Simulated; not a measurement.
The lowest calculated structure of GaAs and denser ones, each relaxed at zero pressure. These are r2SCAN (plane waves to 500 eV, PAW, scalar-relativistic) values and carry that method's errors.

```
structure                                                        E − E(first row) (eV/atom)  V (Å³/atom)
---------------------------------------------------------------  --------------------------  -----------
F-43m, cF8, zinc blende type                                                              0        22.73
P6₂22, hP6                                                                             0.22        20.69
P6₃/mmc, hP8, AFLOW prototype AB_hP8_194_ad_f (B_i, as in TiAs)                        0.45        19.07
Fm-3m, cF8, rock salt type                                                             0.42        18.92
```

### Question
Estimate from H = E + PV, with the volumes held at these values, the pressure at which each denser structure becomes favourable. Which of these comes first?

### Answer
The enthalpies cross at P = ΔE / (−ΔV); 1 eV/Å³ is 160.2 GPa.
- P6₂22, hP6: 0.22 / (22.73 − 20.69) × 160.2 ≈ 17 GPa
- Fm-3m, cF8, rock salt type: 0.42 / (22.73 − 18.92) × 160.2 ≈ 18 GPa
- P6₃/mmc, hP8, AFLOW prototype AB_hP8_194_ad_f (B_i, as in TiAs): 0.45 / (22.73 − 19.07) × 160.2 ≈ 20 GPa

The estimate cannot separate P6₂22, hP6 and Fm-3m, cF8, rock salt type, at 17 to 18 GPa. P6₃/mmc, hP8 does not come first: it is both higher in energy and less dense than the rock salt type, so at these volumes it stays above it at every positive pressure. This leaves out the compression of both phases, so the common tangent of the full E(V) curves can lie elsewhere, the more so the higher the pressure; energy differences of these cells are good to about 0.01 eV/atom.

Measured, GaAs leaves this structure for a Cmcm phase near 15 GPa (as listed in arXiv:1906.07825). No row of this table was matched to that structure.

 1 generated cell of layers, chains or molecules, poorly bound without dispersion, is left out. Each run could gain symmetry but not lose that of its start, so entries can be saddle points. From databases, or of a type measured for this composition: F-43m, cF8, zinc blende type; the others are generated cells (placed on structure types, drawn at random, substituted or restacked) that were not matched to a known phase here. Static energies at zero pressure. No spin polarisation in the result.
